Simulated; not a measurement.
# Which starts lead to the lowest BeTe6 cell?

Method: DFT PBE, scalar-relativistic, plane waves, PAW. The screen uses 420 eV, coarse Γ-centred meshes (up to 0.6 Å⁻¹ on the start cell), Gaussian smearing of 0.2 eV, tolerances of 0.08 eV/Å and 0.8 GPa and 16 steps at most, with the symmetry of each start kept. No spin polarisation. Energies are free energies per atom, good to about 0.1 eV/atom between metallic cells, end volumes are rough, and groups of ends are read at 0.1 Å.

The candidates are structure types from databases with the species swapped, cells proposed by chemical analogy and random cells on Wyckoff sites, with guessed sizes.

| # | made from | sites | V start (Å³/atom) |
| --- | --- | --- | --- |
| 1 | YB6 cell (Pm-3m) | Be 1a; Te 6f | 29.9 |
| 2 | random sites (P-62m) | Be 1a; Te 6i | 34.4 |
| 3 | random sites (Fm-3m) | Be 4b; Te 24e | 36.3 |
| 4 | RuF6 cell (Im-3m) | Be 2a; Te 12e | 40.9 |
| 5 | random sites (P-3m1) | Be 1a; Te 3e, 1b, 2d | 32.8 |
| 6 | random sites (F-43m) | Be 4a; Te 24g | 36.9 |
| 7 | Zn6Mo cell (Fm-3m) | Be 4a; Te 24d | 32.1 |
| 8 | random sites (Cmmm) | Be 2b; Te 8n, 4j | 29.7 |
| 9 | random sites (P321) | Be 1b; Te 6g | 37.5 |
| 10 | LiC6 cell (P6/mmm) | Be 1a; Te 6k | 24.8 |
| 11 | random sites (P-6m2) | Be 1b; Te 2i, 3k, 1c | 29.8 |
| 12 | WCl6 cell (R-3) | Be 3a; Te 18f | 30.9 |
| 13 | random sites (I-4m2) | Be 2c; Te 4f, 8i | 35.9 |
| 14 | proposed by analogy (P-4m2) | Be 1a; Te 2g, 2e, 2f | 29.2 |
| 15 | random sites (P-42m) | Be 1b; Te 4n, 2h | 32.4 |
| 16 | random sites (P6/mmm) | Be 1a; Te 4h, 2e | 34.0 |
| 17 | random sites (P-4m2) | Be 1a; Te 2f, 2g, 1d, 1c | 33.0 |
| 18 | random sites (F-43m) | Be 4c; Te 4d, 16e, 4b | 31.2 |
| 19 | random sites (P-62m) | Be 1a; Te 3f, 3f | 33.8 |
| 20 | random sites (Cmmm) | Be 2c; Te 4i, 4j, 4j | 30.0 |
| 21 | random sites (Pm-3m) | Be 1b; Te 6f | 30.7 |
| 22 | random sites (P3) | Be 1b; Te 3d, 1b, 1c, 1a | 33.1 |
| 23 | random sites (P-42m) | Be 1d; Te 4n, 2e | 29.6 |
| 24 | SmB6 cell (Pm-3m) | Be 1b; Te 6e | 29.3 |
| 25 | random sites (P6/mmm) | Be 1b; Te 6k | 31.8 |
| 26 | random sites (Fm-3m) | Be 4b; Te 24d | 30.6 |
| 27 | random sites (Immm) | Be 2d; Te 4j, 2a, 4i, 2c | 37.7 |
| 28 | ReF6 cell (I4/mmm) | Be 2a; Te 4e, 8i | 40.9 |
| 29 | proposed by analogy (P1) | Be 1a; Te 1a, 1a, 1a, 1a, 1a, 1a | 30.2 |
| 30 | random sites (P3m1) | Be 1b; Te 6e | 31.7 |
| 31 | random sites (P4/mmm) | Be 1c; Te 4i, 1a, 1b | 37.7 |
| 32 | random sites (F-43m) | Be 4b; Te 24g | 31.6 |
| 33 | random sites (Im-3) | Be 2a; Te 12e | 34.3 |
| 34 | Ti6O cell (P-31m) | Be 1a; Te 6k | 34.6 |
| 35 | random sites (P4/mmm) | Be 1b; Te 2e, 4n | 29.6 |
| 36 | random sites (Cmmm) | Be 2b; Te 4l, 8m | 37.0 |
| 37 | random sites (R-3m) | Be 3b; Te 9d, 3a, 6c | 31.0 |
| 38 | proposed by analogy (Im-3m) | Be 2a; Te 12e | 29.2 |

Question: Rank the ends, and say which starts fall together.

Answer: The lowest end, though stopped early, has space group P-62m (No. 189) and 30.4 Å³/atom; only candidate 19 reaches it. 

```csv
#,E start (eV/atom),E end (eV/atom),end group,V end (Å³/atom),finished,same end as
19,5.33,0.00,P-62m,30.4,stopped early,-
29,0.56,0.05,P1,32.4,yes,-
23,0.50,0.07,P-42m,37.2,yes,-
12,0.52,0.13,R-3,31.7,yes,-
14,0.25,0.14,P-4m2,31.5,yes,-
9,0.43,0.15,P321,32.5,yes,-
22,0.90,0.17,P31m,31.3,stopped early,-
13,0.55,0.18,I-4m2,47.1,yes,-
2,1.58,0.19,P-62m,30.0,yes,-
8,1.10,0.20,Cmmm,34.9,yes,-
27,1.90,0.23,Immm,32.8,yes,-
34,0.54,0.24,P-31m,26.4,yes,-
25,3.06,0.27,P6/mmm,30.9,stopped early,-
5,0.38,0.30,P6/mmm,32.7,yes,-
3,0.59,0.36,Fm-3m,33.2,yes,-
20,3.31,0.36,Cmmm,43.6,yes,-
15,4.87,0.37,P4/mmm,58.9,yes,-
37,0.51,0.42,R-3m,29.6,yes,-
36,0.96,0.45,Cmmm,40.4,yes,-
28,0.63,0.47,I4/mmm,41.7,yes,-
31,0.90,0.47,P4/mmm,28.7,yes,-
4,0.62,0.52,Im-3m,34.6,yes,-
38,0.67,0.52,Im-3m,34.5,yes,4
30,5.67,0.53,P6mm,28.3,stopped early,-
21,8.06,0.54,Pm-3m,69.8,yes,-
16,0.74,0.59,P6/mmm,33.4,yes,-
26,0.62,0.61,Fm-3m,29.4,yes,-
7,0.64,0.61,Fm-3m,29.5,yes,26
6,0.85,0.61,Fm-3m,29.2,yes,26
32,0.66,0.61,Fm-3m,28.9,yes,26
18,0.86,0.68,F-43m,32.3,yes,-
11,2.29,0.70,P-6m2,51.4,yes,-
35,1.51,0.70,P4/mmm,42.1,yes,-
17,0.96,0.73,P-4m2,42.3,yes,-
33,1.21,0.78,Im-3,46.8,yes,-
1,3.94,0.79,Pm-3m,59.7,yes,-
24,4.33,0.79,Pm-3m,59.0,yes,1
10,9.86,0.87,P6/mmm,28.9,stopped early,-
```

Energies count from the lowest end; groups are read at 0.1 Å. Cells stopped early, at the step cap or the time limit, are upper bounds. Ends are matched loosely, so a merged end can be a slightly distorted copy, and ends listed apart can be strained forms of one structure.

Weakly bound directions are ill-defined at this level, which has no dispersion term (P-4m2), and this can change margins and order among such cells. Spin–orbit coupling, which can matter for Te, is left out. The runs shown took about 55 CPU minutes on Arm Neoverse V2, a shared host. Some types were kept out of the candidates beforehand, so the set may lack a known form.
